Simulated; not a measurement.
BaSn₂:
```cif
data_BaSn2
_chemical_formula_sum 'Ba1 Sn2'
_space_group_name_H-M_alt 'P-3m1'
_space_group_IT_number 164
_space_group_name_Hall '-P 3 2"'
_cell_length_a 4.68109
_cell_length_b 4.68109
_cell_length_c 5.42814
_cell_angle_alpha 90.000
_cell_angle_beta 90.000
_cell_angle_gamma 120.000
loop_
_atom_site_label
_atom_site_type_symbol
_atom_site_symmetry_multiplicity
_atom_site_Wyckoff_symbol
_atom_site_fract_x
_atom_site_fract_y
_atom_site_fract_z
_atom_site_occupancy
Ba1 Ba 1 b 0.00000 0.00000 0.50000 1
Sn1 Sn 2 d 0.33333 0.66667 0.10502 1
```

Relaxed at zero pressure with DFT-PBEsol with PAW potentials.

Problem. The volume is raised by 6 % and shape and atoms relax at that volume. What pressure results, and how do the axes share the change?

Solution. -1.9 GPa; a 1.3 %, b 1.3 %, c 3.3 %; the energy rises by 13 meV/atom.

Problem. Give the new structure.

Solution. 
Space group P-3m1 (No. 164); a = 4.743 Å, b = 4.743 Å, c = 5.605 Å, α = 90.00°, β = 90.00°, γ = 120.00°

```csv
atom,site,symmetry,x,y,z
Ba,1b,-3m.,0.0000,0.0000,0.5000
Sn,2d,3m.,0.3333,0.6667,0.1034
```

The phase is kept; no other phase was compared at this pressure.

The workflow started from an entry of the Crystallography Open Database (COD, 293 K). Its standing as an ambient phase is unchecked. The cell was relaxed with PBEsol under the symmetry of its start; its stability against distortions is not shown here. Axis ratios of metals converge slowly with the k-mesh, so a and c are less sure than the volume. Spin–orbit coupling is left out wherever it is not named.

Potentials: the later of the program's two PAW sets.
